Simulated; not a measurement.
This input for Ra₂HN (space group R-3m, from a cell of Ba2HN) was spoiled on purpose:

```yaml
crystal:
  lattice:
    - [2.074602570014, 1.197772352275, 7.137151169097]
    - [-2.074602570014, 1.197772352275, 7.137151169097]
    - [0.0, -2.395544704501, 7.137151169106]
  atoms:
    - { symbol: Ra, position: [0.2398068479, 0.2398068479, 0.2398068479] }
    - { symbol: Ra, position: [0.7601931521, 0.7601931521, 0.7601931521] }
    - { symbol: H, position: [0.0, 0.0, 0.0] }
    - { symbol: "N", position: [0.5, 0.5, 0.5] }
basis:
  ecutwfc: 600
  ecutrho_ratio: 5
kpoints:
  mp_grid: { grid: [6, 6, 6] }
hamiltonian:
  xc: pbe
scf:
  max_iter: 100
output:
  forces: true
  stress: true
```

Launched as:
```sh
dft run input.yaml --threads 2 --pin off --max-ram 3072MiB --backend cpu --events-out ev --progress --plain --runs-dir out
```

Question: What is wrong with it?

Answer: No occupation method. Against the sound input: scf.occupations: {"method": "gaussian", "width": 0.05} → null (the cap on iterations is only a precaution).

What the program printed:

```
Error: YAML parse error: `scf.occupations.method` is required: fixed only where the cell keeps a band gap throughout the run, explicit beside scf.occupations.values (under evaluate: without them), else a smearing such as fermi_dirac (scf.occupations.width is optional; its entry in the input reference gives the default)
```

The input was refused before any iteration. Run time: 0.02 s on 2 threads of Intel(R) Xeon(R) Platinum 8488C (Sapphire Rapids), with other jobs on the host, peak memory 0.032 GiB. The run before the change (PBE, 600 eV, 6×6×6 mesh) gave:

```tsv
run	P (GPa)	gap on the mesh (eV)	cell moment (μB)	largest force component (eV/Å)
sound	0.0	0.87	–	0.000
```

This is a trial structure made by placing the elements on a prototype's sites, so it needn't be the stable form.

Of that run: Semilocal functionals underestimate band gaps, commonly by a third or more.
